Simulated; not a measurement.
BIr (CsCl type, Pm-3m) under volume change, PBEsol (plane waves, PAW), scaled uniformly.

```tsv
V (Å³/atom)	E − E(relaxed) (meV/atom)	P (GPa)
9.091	111.0	43.16
9.391	46.4	26.30
9.691	[?]	[?]
9.990	0.0	0.00
10.290	9.8	-10.18
10.590	37.1	-18.78
10.890	[?]	[?]
```

**Question.** What belongs in the gaps?

**Answer.** 
- 10.890, E − E(relaxed) (meV/atom): 79.2
- 10.890, P (GPa): -26.05
- 9.691, E − E(relaxed) (meV/atom): 10.9
- 9.691, P (GPa): 12.04

**Question.** What does a third-order Birch–Murnaghan fit give for V₀, B₀ and B′?

**Answer.** V₀ = 9.99 Å³/atom, B₀ = 368 GPa, B′ = 4.6.

The cell is a constructed one: a structure type filled with these elements; neither database checked (COD, Materials Project) lists it. Whether it is the stable phase at ambient conditions was not checked. The cell was relaxed with PBEsol under the symmetry of its start. At this level the phase is dynamically unstable (imaginary phonons). No spin polarisation was allowed. Scalar-relativistic: spin–orbit coupling is off unless named, which matters more the heavier the elements.

Potentials: the earlier of the program's two PAW sets. The files were generated under PBE; for other functionals the program regenerates the frozen cores, and for LDA and PBEsol the local potential too.
